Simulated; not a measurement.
Molecular dynamics on a 1×1×1 supercell (4 atoms) of MgCdS2 (ordering on zincblende), relaxed with r2SCAN. Forces come from PBE: a Nosé-Hoover thermostat at fixed volume, 600 K, steps of 1.5 fs. Computed, non-magnetic; the trajectory is short and the cell small, so nothing here is a converged average. The structure comes from a prototype and may be hypothetical.

```yaml
crystal:
  lattice:
    - [2.040929742, 1.1783313359, 6.6561560495]
    - [-2.040929742, 1.1783313359, 6.6561560495]
    - [0.0, -2.3566626719, 6.6561560495]
  atoms:
    - { symbol: Mg, position: [1.000946178, 0.000946178, 0.000946178] }
    - { symbol: Cd, position: [0.4990168109, 0.4990168109, 0.4990168109] }
    - { symbol: S, position: [0.3716237048, 0.3716237048, 0.3716237048] }
    - { symbol: S, position: [0.8784133063, 0.8784133063, 0.8784133063] }
kpoints:
  mp_grid: { grid: [4, 4, 4] }
hamiltonian:
  xc: pbe
scf:
  occupations: { method: fermi_dirac, width: 0.052 }
md:
  ensemble: nvt_nose_hoover
  temperature: 600
  timestep: 1.5
  n_steps: 20
  initial_velocities: maxwell_boltzmann
  seed: 4702
```

Run as `dft run input.yaml --threads 4 --pin off --max-ram 3686MiB --backend cpu --events-out ev --progress --plain --runs-dir out`. It took 26 s on 4 threads of Arm Neoverse V1, with other jobs on the host; peak host memory 0.45 GiB.

```csv
step,t (fs),T (K),free energy F from step 0 (meV/atom),kinetic energy (meV/atom),largest force (eV/Å)
0,0,600,0.0,58.2,0.03
1,1.5,597,0.3,57.9,0.09
2,3,590,1.0,57.2,0.16
3,4.5,577,2.2,55.9,0.24
4,6,559,3.9,54.2,0.32
5,7.5,538,6.1,52.1,0.41
6,9,512,8.5,49.7,0.49
7,10.5,484,11.3,46.9,0.57
8,12,453,14.3,44.0,0.65
9,13.5,422,17.4,40.9,0.72
10,15,390,20.5,37.8,0.79
11,16.5,358,23.6,34.7,0.85
12,18,329,26.5,31.9,0.90
13,19.5,301,29.1,29.2,0.94
14,21,278,31.5,26.9,0.97
15,22.5,258,33.5,25.0,0.99
16,24,242,35.0,23.5,1.00
17,25.5,231,36.1,22.4,1.00
18,27,225,36.8,21.8,0.99
19,28.5,224,37.0,21.7,0.97
20,30,227,36.7,22.0,0.94
```

The temperature starts at 600 K, is lowest at step 19 (224 K, 28.5 fs) and ends at 227 K. The thermostat hasn't had time to restore it. The atoms start on their lattice sites with kinetic energy alone, so much of it first passes into potential energy. 

Positions (Å) and forces (eV/Å) at step 20:
```
Mg   2.137   1.125   6.697    -0.273  -0.634  -0.446
Cd  -0.050   0.050  10.005     0.671  -0.112  -0.614
S    0.036  -0.151   7.338     0.267   0.749   0.499
S    0.066   0.016  17.464    -0.665  -0.002   0.561
```
